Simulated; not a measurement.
In DFT-PBE with PAW potentials, HfBrN in the orthorhombic phase (Pmmn; Hf on 2b, Br on 2a, N on 2a) relaxes to a = 3.583 Å, b = 4.142 Å, c = 9.781 Å. Br has 2 nearest neighbours from 2.75 Å (bent). Its formation energy from the elements is -1651 meV/atom, with no fitted shifts.

The Kohn–Sham gap is 2.10 eV (smallest direct gap 2.10 eV).

The workflow started from a Materials Project entry (that database holds measured and hypothetical structures alike); the Crystallography Open Database files this formula in space group No. 59, but the cells were not matched. Whether it is the stable phase at ambient conditions was not checked. The cell was relaxed with PBE under the symmetry of its start; its stability against distortions is not shown here. No spin polarisation was allowed. A crystal of weakly bound layers computed without a dispersion correction: the cell and the soft elastic constants depend strongly on that. The references are the lowest solids computed at this level, not always the standard phases (solids in place of the gases). Spin–orbit coupling is left out wherever it is not named.

Potentials: the later of the program's two PAW sets.
